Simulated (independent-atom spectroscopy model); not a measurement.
## ZnSeO₃: electron backscattering and penetration

Material: ZnSeO₃, density 5.305 g/cm³ (from a DFT-relaxed cell). Monte Carlo simulation with 6000 electron tracks, free-atom Dirac elastic cross sections and the Joy-Luo stopping power; no straggling, secondaries or channelling.

Input settings:

```yaml
task: "sem"
elements: ["Zn", "Se", "O"]
counts: [1, 1, 3]
density: 5.305   # g/cm^3
beam_energy: [2, 5, 25]   # keV
tilt: 30   # deg
```

Beam tilt 30° from the normal.

```tsv
beam (keV)	backscatter coefficient	mean exit energy / beam energy	depth holding 99 % of tracks (nm)	median deposition depth (nm)	radius holding 90 % of exits (nm)
2	0.30	0.68	43	13	23
5	0.31	0.68	170	52	100
25	0.31	0.69	2400	750	1500
```

Run: 0.76 s of CPU time on 1 thread of Intel(R) Xeon(R) Processor @ 2.60GHz (shared host), peak memory 0.87 GiB.
